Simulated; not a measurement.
K₂O:
```
K2O
1.0
    0.00000     3.19777     3.19777
    3.19777     0.00000     3.19777
    3.19777     3.19777     0.00000
K O
2 1
Direct
  0.25000   0.25000   0.25000
  0.75000   0.75000   0.75000
  0.00000   0.00000   0.00000
```

Relaxed with HSE06.

Task: Give the Bader charges and basin volumes of the independent atoms, DFT-HSE06 with PAW potentials.

Result: 

```
atom  Bader charge (e)  Bader volume (Å³)
----  ----------------  -----------------
K1               +0.78               20.6
O3               -1.55               22.6
```

Space group Fm-3m (anti-fluorite). Symmetry was held in the HSE06 relaxation.

Potentials: the later of the program's two PAW sets.
